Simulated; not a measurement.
Input:

SrN:
```yaml
crystal:
  lattice:
    - [0.00000, 2.83516, 2.83516]
    - [2.83516, 0.00000, 2.83516]
    - [2.83516, 2.83516, 0.00000]
  atoms:
    - { symbol: Sr, position: [0.00000, 0.00000, 0.00000] }
    - { symbol: N, position: [0.75000, 0.75000, 0.75000] }
```

This is the PBEsol-relaxed structure.

Task: All from the unnamed program at the PBEsol level (PAW), unless another level is named. Estimate the electronic character.

Result: metallic (no gap).

Task: And the formation energy from the elements (no fitted shifts)?

Result: 0.16 eV/atom.

Task: Next, the density of states at the Fermi level?

Result: 1.8 states/eV per atom (mean over ±0.08 eV).

Task: Predict the gap with spin–orbit coupling.

Result: none (metallic).

Space group F-43m (zinc blende). The start of the workflow was typed in or built on a structure type; neither database checked (COD, Materials Project) lists it. Its standing as an ambient phase is unchecked. Symmetry was held in the PBEsol relaxation. At this level the phase is mechanically unstable. Its formation energy is positive at this level, so the cell may be metastable or incomplete. With an odd number of electrons in the cell and no spin polarisation, the count alone makes it a metal. The references are the lowest solids computed at this level, not always the standard phases (solids in place of the gases). Scalar-relativistic: spin–orbit coupling is off unless named, which matters more the heavier the elements.

Potentials: the earlier of the program's two PAW sets. The files were generated under PBE; for other functionals the program regenerates the frozen cores, and for LDA and PBEsol the local potential too.
